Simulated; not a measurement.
An input:

Input:
```yaml
crystal:
  lattice:
    - [3.7953265201, 2.1912327881, 2.5652320915]
    - [-3.7953265201, 2.1912327881, 2.5652320915]
    - [0.0, -4.3824655761, 2.5652320915]
  atoms:
    - { symbol: Cs, position: [0.5, 0.5, 0.5] }
    - { symbol: Br, position: [0.0, 0.0, 0.0] }
    - { symbol: F, position: [0.8070049336, 0.688217973, 0.0769838311] }
    - { symbol: F, position: [0.1929950664, 0.311782027, 0.9230161689] }
    - { symbol: F, position: [0.0769838311, 0.8070049336, 0.688217973] }
    - { symbol: F, position: [0.9230161689, 0.1929950664, 0.311782027] }
    - { symbol: F, position: [0.688217973, 0.0769838311, 0.8070049336] }
    - { symbol: F, position: [0.311782027, 0.9230161689, 0.1929950664] }
kpoints:
  mp_grid: { grid: [6, 6, 6] }
  band_path:
    path:
      - [[0.0, 0.0, 0.0], [0.5, 0.0, 0.0], [0.5, -0.5, 0.5], [0.3950818887, -0.6049181113, 0.3950818887]]  # Γ-L-T-P_0
      - [[0.3950818887, 0.3950818887, 0.3950818887], [0.0, 0.0, 0.0], [0.5, -0.5, 0.0]]  # P_2-Γ-F
      - [VBM, CBM]
    npoints: 22
basis: { xc_grid: 2 }
hamiltonian:
  xc: lda
  pseudopotentials: { kind: paw }
scf:
  n_extra_bands: 16
  convergence: { dr2_threshold: 0.0000000001 }
  occupations: { method: fixed }
checkpoint: { write: static.run }
output:
  forces: true
  stress: true
  eigenvalues: true
  cutoff_correction: 700 eV
  dos:
    e_range: [-15.0, 12.0]
    de: 0.05
    nscf_kmesh: { grid: [9, 9, 9] }
    projected: { site_lists: { cell: [Br, Cs, F] } }
```

How many symmetry operations and irreducible k-points will the run report?

6 operations, 40 of 216 k-points.

With a cutoff of 420 eV, how many plane waves at Γ?

2499.

It took roughly 100 core-seconds on shared server cores.

Space group R-3. The workflow started from a Materials Project entry (that database holds measured and hypothetical structures alike); the Crystallography Open Database files this formula in space group No. 148, but the cells were not matched. Whether it is the stable phase at ambient conditions was not checked. The LDA relaxation kept the symmetry of its start; whether a distortion lowers the energy is not shown. Spin–orbit coupling is left out wherever it is not named.

Potentials: the later of the program's two PAW sets.

The program is a plane-wave DFT code.
